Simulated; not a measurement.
FeNi₃:
```xyz
4
Lattice="3.5142 0.0000 0.0000 0.0000 3.5142 0.0000 0.0000 0.0000 3.5142" Properties=species:S:1:pos:R:3 pbc="T T T"
Fe     0.0000     0.0000     0.0000
Ni     0.0000     1.7571     1.7571
Ni     1.7571     0.0000     1.7571
Ni     1.7571     1.7571     0.0000
```
The run started spin-polarised and ended ferromagnetic.

Relaxed with r²SCAN. Special points in fractions of this cell's reciprocal vectors: Γ (0.000, 0.000, 0.000); X (0.000, 0.500, 0.000); M (0.500, 0.500, 0.000); R (0.500, 0.500, 0.500).

List the band energies nearest the Fermi level at these points for plane-wave PAW r²SCAN.

In eV from the Fermi level; about four levels below and three above (degenerate sets whole), none deeper than 8.9 eV; … stands for higher levels left out; points with the same levels are listed once.

| k | below | above |
|---|---|---|
| Γ ↑ | -1.33 -1.24 -1.24 -1.24 | 2.13 2.13 2.13 |
| X ↑ | -2.09 -1.55 -1.39 -1.24 | 7.60 7.60 7.62 7.62 |
| M ↑ | -2.35 -2.35 -2.16 -1.98 | 0.28 0.34 0.35 0.35 |
| R ↑ | -0.83 -0.83 -0.83 -0.69 | … |
| Γ ↓ | -1.70 -1.70 -1.70 -0.84 -0.84 -0.01 | 0.49 0.49 0.49 |
| X ↓ | -1.00 -1.00 -0.60 0.00 0.00 | 0.49 0.91 0.91 |
| M ↓ | -1.53 -1.53 -1.32 -0.97 -0.56 | 0.34 0.34 0.84 |
| R ↓ | -1.14 -1.14 -1.14 -1.00 | 0.18 0.18 0.18 |

Space group Pm-3m (Cu3Au type). The r²SCAN relaxation kept the symmetry of its start. Magnetic state: ferromagnetic, chosen from 5 collinear starts compared on coarse meshes (ties went to the first, and starts can fall back to one state), not a proven ground state. Textbook magnetic order: ferromagnetic. Other orbital occupations within this spin state were not tried. For itinerant 3d metals, meta-GGAs of the SCAN family and hybrids are commonly reported to give too large moments.

Potentials: the later of the program's two PAW sets.
